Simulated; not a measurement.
Theory: DFT PBEsol, scalar-relativistic, plane waves, PAW.

Cutoff 420 eV; k points 10×10×14 on the computed 4-atom cell (Γ-centred); Gaussian smearing, width 0.10 eV; no spin polarisation.

```
CELL_PARAMETERS angstrom
-1.97642 1.87302 3.81075
1.99301 -2.02456 3.89866
1.99456 2.04270 -3.88998
ATOMIC_POSITIONS crystal
Li 0.74891 0.25475 0.50431
Li 0.25709 0.74790 0.50959
Li 0.50023 0.50096 0.99466
Pd 0.99377 0.99640 0.99144
```

Question: Is this geometry at equilibrium? Which atom feels the largest force?

Answer: It isn't. Atom 2 (Li) feels (0.02, -0.09, 0.07) eV/Å, 0.111 eV/Å in size.

Question: Give all forces and the stress.

Answer:
```
atom Fx Fy Fz
 Li1  -0.076  -0.001   0.020
 Li2   0.020  -0.088   0.065
 Li3   0.020   0.020  -0.092
 Pd4   0.036   0.069   0.006
```
Stress (GPa, compression positive):
```
-1.81 -0.23 -0.13
-0.23 -1.40  1.03
-0.13  1.03 -2.40
```

The PBEsol single point behind this (4 atoms in its input) took 32 s on one thread (processor not recorded). The program was a development build.
